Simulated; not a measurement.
An unnamed-code run. Input:

Unnamed-code input:
```yaml
crystal:
  lattice:
    - [3.9881472551, 0.0, 0.0]
    - [0.0, 3.9881472551, 0.0]
    - [0.0, 0.0, 3.9870481415]
  atoms:
    - { symbol: Ti, position: [0.0, 0.5, 0.5] }
    - { symbol: Ti, position: [0.5, 0.0, 0.5] }
    - { symbol: Ag, position: [0.0, 0.0, 0.0] }
    - { symbol: Ti, position: [0.5, 0.5, 0.0] }
kpoints:
  mp_grid: { grid: [10, 10, 10] }
  band_path:
    path:
      - [[0.0, 0.0, 0.0], [0.0, 0.5, 0.0], [0.5, 0.5, 0.0], [0.0, 0.0, 0.0], [0.0, 0.0, 0.5], [0.0, 0.5, 0.5], [0.5, 0.5, 0.5], [0.0, 0.0, 0.5]]  # Γ-X-M-Γ-Z-R-A-Z
      - [[0.0, 0.5, 0.0], [0.0, 0.5, 0.5]]  # X-R
      - [[0.5, 0.5, 0.0], [0.5, 0.5, 0.5]]  # M-A
    npoints: 12
basis: { xc_grid: 2 }
hamiltonian:
  xc: lda
  pseudopotentials: { kind: paw }
scf:
  n_extra_bands: 8
  convergence: { dr2_threshold: 0.0000000001 }
  occupations: { method: gaussian, width: 0.1 }
checkpoint: { write: metal.run }
output:
  forces: true
  stress: true
  eigenvalues: true
  cutoff_correction: 700 eV
  dos:
    e_range: [-15.0, 12.0]
    de: 0.05
    nscf_kmesh: { grid: [16, 16, 16] }
    projected: { site_lists: { cell: [Ag, Ti] } }
```

Output (shortened):

```
Pseudopotentials: kind: paw
Pseudopotential: Ti, paw, valence charge 12
Pseudopotential: Ag, paw, valence charge 19
Functional definition: SPW92
Crystal: 4 atoms, lattice volume = 63.415 Å³
Basis set: ecut = 420 eV, 1237 PW (Γ), exchange–correlation on 54×54×54 points (8 copies of the dense FFT grid, shifted against one another)
Bands: 36, of which v1, the nominal top of the filled ones, is band 28 counted from 1 (27 counted from 0)
Symmetry: 16 space group operations
Space group: P4/mmm (ITA 123), of the structure as read, at distance tolerance 4.0e-5 Å
k-points: 126 of 1000
PAW frozen core: Ti, regenerated for the run's functional, and the local potential with it
PAW frozen core: Ag, regenerated for the run's functional, and the local potential with it
Initial wavefunctions: pseudopotential atomic-orbital guess
Eigensolver: davidson
Functional: x = slater, c = lda
SCF iter   1: F=—  HF=-14808.913383 eV  |F-HF|=—  |Δ(HF+E_count)|=         —  Δρ=9.47e-3  dr2=4.93e-2  ethr=1.77e-3  ⟨swp⟩=3.4  Hψ=13586  notcnv=0
all-band conjugate gradients solve this SCF's bands
preconditioner: auto → Kerker (q_TF=auto, 2.664 Å⁻¹)
SCF iter   2: F=—  HF=-14808.903339 eV  |F-HF|=—  |Δ(HF+E_count)|=   1.00e-2  Δρ=3.72e-3  dr2=7.23e-3  ethr=8.96e-5  ⟨swp⟩=2.0  Hψ=6119  notcnv=0
SCF iter   3: F=—  HF=-14808.901594 eV  |F-HF|=—  |Δ(HF+E_count)|=   1.74e-3  Δρ=1.15e-3  dr2=8.03e-4  ethr=1.31e-5  ⟨swp⟩=2.0  Hψ=4876  notcnv=0
SCF iter   4: F=—  HF=-14808.901378 eV  |F-HF|=—  |Δ(HF+E_count)|=   2.16e-4  Δρ=2.25e-4  dr2=3.66e-5  ethr=1.46e-6  ⟨swp⟩=2.0  Hψ=5344  notcnv=0
SCF iter   5: F=—  HF=-14808.901367 eV  |F-HF|=—  |Δ(HF+E_count)|=   1.03e-5  Δρ=5.84e-5  dr2=1.69e-6  ethr=6.66e-8  ⟨swp⟩=2.8  Hψ=6446  notcnv=0
SCF iter   6: F=—  HF=-14808.901364 eV  |F-HF|=—  |Δ(HF+E_count)|=   3.14e-6  Δρ=1.45e-5  dr2=1.16e-7  ethr=3.07e-9  ⟨swp⟩=2.0  Hψ=6747  notcnv=0
SCF iter   7: F=—  HF=-14808.901364 eV  |F-HF|=—  |Δ(HF+E_count)|=   2.35e-8  Δρ=3.15e-6  dr2=5.79e-9  ethr=2.11e-10  ⟨swp⟩=2.5  Hψ=6994  notcnv=0
SCF iter   8: F=—  HF=-14808.901364 eV  |F-HF|=—  |Δ(HF+E_count)|=  7.75e-10  Δρ=7.29e-7  dr2=3.05e-10  ethr=1.05e-11  ⟨swp⟩=2.5  Hψ=6518  notcnv=0
SCF iter   9: F=-14808.901364 eV  HF=-14808.901364 eV  |F-HF|=1.82e-12  |Δ(HF+E_count)|=  6.73e-11  Δρ=1.19e-7  dr2=6.74e-12  ethr=1.00e-12  ⟨swp⟩=7.1  Hψ=15113  notcnv=0
SCF 1 converged in 9 iterations: F = -14808.901364 eV  dr2 = 6.74e-12
NSCF: frozen V_eff on 111 k-points
NSCF: frozen V_eff on 405 k-points
SCF converged after 9 iterations
Free energy (F): -14808.901364 eV
Harris-Foulkes:  -14808.901364 eV  (|F-HF|=1.82e-12)
Internal energy: -14808.860207 eV  (E = F + TS)
E sigma→0 (E₀):  -14808.880786 eV
Entropy (-TS):   -0.041157 eV (-10.289 meV/atom)
Estimated correction to a cutoff of 700 eV: -0.003518 eV
Fermi energy:    15.529712 eV
--- Per-component energies (eV) ---
  E_band       = -661.385393
  E_kinetic    = 1350.045000
  E_local      = -4654.708671  (includes V_loc(G=0)·N_el)
  E_nonlocal   = 119.802709
  E_hartree    = 2025.800302
  E_xc         = -477.174144
  E_vxc        = -604.124121  (∫ρ·V_xc dr)
  E_paw        = -6764.608743  (= ΣΔE_a)
  E_vpaw       = -924.001537  (= ΣTr[D̂ρ^β])
  E_aug_tail   = 0.000601  (compensation charges beyond the density's cutoff)
  E_ewald      = -6409.719919
  E_core_change = 1.702658  (= ΣΔE_core)
  E_smearing   = -0.041157  (= −TS)
  E_closure    = 0.000000  (closes the sum)
  Σ components = -14808.901364   (vs F -14808.901364, Δ=0.00e0)
  [band-id]    e_kinetic+e_local+e_nonlocal+2·e_hartree+e_vxc+e_vpaw+e_augmentation_tail = -661.385414   (vs E_band -661.385393, Δ=-2.17e-5)
--- Forces (eV/Å), atoms counted from 1 ---
  atom   1  Ti     0.00000000     0.00000000     0.00000000
  atom   2  Ti     0.00000000     0.00000000     0.00000000
  atom   3  Ag     0.00000000     0.00000000     0.00000000
  atom   4  Ti     0.00000000     0.00000000     0.00000000
  max |Σ_I F_I| component: 0.0 eV/Å
--- Stress (GPa, compression-positive) ---
       -0.001654       0.000000       0.000000
        0.000000      -0.001654       0.000000
        0.000000       0.000000       0.009036
  P = ⅓ Tr σ = 0.0019 GPa (0.019 kbar)
  The stress holds the Pulay correction. Without it, at fixed plane waves, as pw.x and ABINIT print it: P = -0.0335 GPa
  The stress includes an estimate of the error left by incomplete SCF convergence (largest component 0.0000 GPa).
--- Band table (eV; the first three rows and the last of 126) ---
  k-point 0: bands = ["-77.0499", "-40.5565", "-40.5565", "-40.5565", "-40.4484", "-40.2649", "-40.2644", "-17.2414", "-17.2414", "-17.2413", "-16.8956", "-16.8953", "-16.8953", "-16.6213", "-16.6213", "-16.6209", "8.6080", "9.6172", "9.6176", "10.0474", "10.0474", "10.0476", "12.4416", "14.9514", "14.9514", "14.9518", "15.5137", "15.5153", "18.0585", "18.0585", "18.0585", "18.2888", "18.2888", "18.2940", "18.8077", "18.8095"]
  k-point 1: bands = ["-77.0499", "-40.5611", "-40.5565", "-40.5565", "-40.4406", "-40.2676", "-40.2649", "-17.2330", "-17.2330", "-17.2290", "-16.8983", "-16.8983", "-16.8971", "-16.6373", "-16.6275", "-16.6275", "8.7223", "9.6492", "9.6682", "10.0601", "10.0728", "10.0728", "12.5085", "14.9397", "14.9692", "14.9692", "15.3559", "15.5676", "17.4681", "17.4681", "17.9927", "18.0283", "18.6339", "18.6339", "18.7200", "18.7945"]
  k-point 2: bands = ["-77.0499", "-40.5712", "-40.5564", "-40.5564", "-40.4211", "-40.2771", "-40.2647", "-17.2093", "-17.2093", "-17.1932", "-16.9075", "-16.9075", "-16.9011", "-16.6840", "-16.6440", "-16.6440", "9.0475", "9.7330", "9.8206", "10.0934", "10.1417", "10.1417", "12.6843", "14.8561", "14.9070", "15.0007", "15.0007", "15.7287", "16.8684", "16.8684", "17.4178", "17.9511", "18.4189", "18.5296", "18.5296", "18.7306"]
  k-point 125: bands = ["-77.0498", "-40.5577", "-40.5576", "-40.5576", "-40.3245", "-40.3245", "-40.3240", "-17.4043", "-17.2286", "-17.2286", "-17.2285", "-16.6934", "-16.6928", "-16.6928", "-16.6009", "-16.6001", "9.7840", "9.7840", "9.7842", "10.6381", "10.6388", "11.5842", "14.4639", "14.4639", "14.4654", "15.8493", "15.8497", "15.8497", "16.2465", "16.2484", "16.2484", "16.6190", "17.9666", "17.9674", "17.9674", "18.3851"]
  band table: 36 of 36 bands, residual norms ≤ 1.0e-3 eV
```

Cost: roughly 50 core-seconds on shared cores.

Space group Pm-3m (Cu3Au type). The workflow started from an entry of the Crystallography Open Database (COD); the relaxed space group is not among those it files for this formula. COD files the formula under space group No. 123, so this cell is another polymorph or a model. Whether it is the stable phase at ambient conditions was not checked. Symmetry was held in the LDA relaxation; of distortions, only those at the zone centre were tested. The run is not spin-polarised. Point labels and valley counts follow the cell and symmetry of the run, lower than the named group. Spin–orbit coupling is left out wherever it is not named.

Potentials: the later of the program's two PAW sets.

The unnamed code is a plane-wave DFT program.
